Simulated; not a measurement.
An input:

Input:
```yaml
crystal:
  lattice:
    - [0.0, 2.75065, 2.75065]
    - [2.75065, 0.0, 2.75065]
    - [2.75065, 2.75065, 0.0]
  atoms:
    - { symbol: Li, position: [0.0, 0.0, 0.0] }
    - { symbol: Br, position: [0.5, 0.5, 0.5] }
kpoints:
  mp_grid: { grid: [8, 8, 8] }
basis: { xc_grid: 2 }
hamiltonian:
  xc: pbesol
  pseudopotentials: { kind: paw }
scf:
  occupations: { method: gaussian, width: 0.05 }
relax:
  f_tol: 0.02
  max_steps: 150
  cell: {}
output: { eigenvalues: true }
```

**Question.** How many symmetry operations and irreducible k-points will the run report?

**Answer.** 48 operations, 29 of 512 k-points.

**Question.** With a cutoff of 420 eV, how many plane waves at Γ in the starting cell?

**Answer.** 869.

It took around 4 core-seconds (rough) on shared server cores.

Space group Fm-3m (rock salt). Symmetry was held in the PBEsol relaxation.

Potentials: the later of the program's two PAW sets.

The program is a plane-wave DFT code.
